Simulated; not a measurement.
With the unnamed program at the PBE level (PAW), NaInSe₂ in the trigonal phase (R-3m; Na on 3b, Se on 6c, In on 3a) relaxes to a = 4.038 Å, c = 21.170 Å. Na has 6 nearest neighbours from 3.05 Å (octahedral); Se has 6 nearest neighbours from 2.80 Å (octahedral); In has 6 nearest neighbours from 2.80 Å (octahedral). Against the elements it lies at -0.80 eV/atom, with no fitted shifts.

The Kohn–Sham gap is 0.98 eV (indirect). Electrons at the band edge weigh 0.10, 0.10, 0.14 mₑ (principal values). The hole mass is 0.24, 2.0, 3.6 mₑ (principal values).

An equation-of-state fit gives a bulk modulus of 37.5 GPa.

The workflow started from an entry of the Crystallography Open Database (COD). Whether it is the stable phase at ambient conditions was not checked. Symmetry was held in the PBE relaxation; its stability against distortions is not shown here. The references are the lowest solids computed at this level, not always the standard phases. Scalar-relativistic: spin–orbit coupling is off unless named, which matters more the heavier the elements.

Potentials: the later of the program's two PAW sets.
